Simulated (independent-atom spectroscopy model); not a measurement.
**X-ray reflectivity of TaN / MgO**

Calculated: specular X-ray reflectivity by Parratt recursion with Névot-Croce roughness and Henke factors; no beam divergence or background; θ is the grazing angle of incidence, not 2θ. Photon energy 10000 eV; layers from the top.

| layer | density (g/cm³) | thickness (nm) | roughness of its top (nm) |
| --- | --- | --- | --- |
| TaN | 14.18 | 6.4 | 0.79 |
| MgO | 3.58 | substrate | 0.25 |

(θ (°), log₁₀ R): (0.100, -0.04), (0.150, -0.06), (0.200, -0.10), (0.250, -0.19), (0.300, -0.29), (0.350, -0.43), (0.400, -0.62), (0.450, -0.87), (0.500, -1.19), (0.550, -1.62), (0.600, -2.21), (0.650, -3.22), (0.700, -3.34), (0.750, -2.77), (0.800, -2.59), (0.850, -2.56), (0.900, -2.64), (0.950, -2.79), (1.000, -3.03), (1.050, -3.35), (1.100, -3.79), (1.150, -4.27), (1.200, -4.29), (1.250, -4.03), (1.300, -3.88), (1.350, -3.83), (1.400, -3.85), (1.450, -3.93), (1.500, -4.06), (1.550, -4.21), (1.600, -4.38), (1.650, -4.52), (1.700, -4.61), (1.750, -4.64), (1.800, -4.66), (1.850, -4.67), (1.900, -4.70), (1.950, -4.75), (2.000, -4.82), (2.050, -4.89), (2.100, -4.97), (2.150, -5.04), (2.200, -5.11), (2.250, -5.17), (2.300, -5.22), (2.350, -5.27), (2.400, -5.32), (2.450, -5.37), (2.500, -5.43), (2.550, -5.48), (2.600, -5.54), (2.650, -5.60), (2.700, -5.66), (2.750, -5.71), (2.800, -5.77), (2.850, -5.82), (2.900, -5.87), (2.950, -5.93), (3.000, -5.98), (3.050, -6.03)

The reflectivity stays below one half from 0.35° on. Away from its ends the grid shows 2 minima deeper than 0.02 in log₁₀ R, and log₁₀ R is -6.0 at 3.05°.
